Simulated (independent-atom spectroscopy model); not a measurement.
## Cs₂KSiF₇: ion backscattering

Material: Cs₂KSiF₇, density 3.761 g/cm³ (from a DFT-relaxed cell). Calculated for a thin film: kinematic factor at the mean atomic weight, Rutherford cross section in the laboratory frame with L'Ecuyer screening, area = atoms × cross section. Energy loss, isotope splitting and nuclear resonances are left out, resolution is ideal, and atoms about as light as the ion give no peak.

Input settings:

```yaml
task: "rbs"
elements: ["Cs", "K", "Si", "F"]
counts: [2, 1, 1, 7]
density: 3.761   # g/cm^3
ion: "H"
ion_energy: 0.3   # MeV
scattering_angle: 170   # deg
```

Conditions: 0.3 MeV ¹H ions, scattering angle 170°.

```csv
energy (keV),assignment,relative intensity,kinematic factor,cross section (b/sr)
243.0,F,9.6,0.8100,1.17
260.2,Si,3.3,0.8672,2.84
270.8,K,6.1,0.9028,5.23
291.1,Cs,100.0,0.9704,42.7
```

Task: How do the shares of the listed intensity compare with the atomic fractions?

Result: Cs: 84.0 % of the intensity, 18.2 % of the atoms; F: 8.1 % of the intensity, 63.6 % of the atoms; K: 5.1 % of the intensity, 9.1 % of the atoms; Si: 2.8 % of the intensity, 9.1 % of the atoms. The Rutherford cross section grows roughly as Z².
